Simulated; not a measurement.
With plane-wave PAW PBEsol, K$_{2}$Sn$_{2}$O$_{3}$ in the cubic phase (I2_13; K on 8a, Sn on 8a, O on 12b) relaxes to a = 8.312 Å. Sn has 3 nearest neighbours from 2.07 Å (trigonal pyramidal). Its formation energy from the elements is -1.45 eV/atom, with no fitted shifts.

It is gapped at this level: 1.07 eV (indirect). The valence maximum lies at H and the conduction minimum on the Γ–H line, 83 % of the way from Γ (6 equivalent valleys). HSE06 on the same cell gives 1.76 eV. Gap from PBEsol with spin–orbit coupling: 0.95 eV. Electrons at the band edge weigh 0.42, 0.49, 1.8 mₑ (principal values). The hole mass is 0.20 mₑ (isotropic).

An equation-of-state fit gives a bulk modulus of 25.0 GPa.

The first step of the workflow began from a Materials Project structure, measured or hypothetical; the Crystallography Open Database copy checked does not list it. COD files the formula under space group No. 166. Its standing as an ambient phase is unchecked. The cell was relaxed with PBEsol under the symmetry of its start; whether a distortion lowers the energy is not shown. The references are the lowest solids computed at this level, not always the standard phases (solids in place of the gases). Scalar-relativistic: spin–orbit coupling is off unless named, which matters more the heavier the elements.

Potentials: the later of the program's two PAW sets.
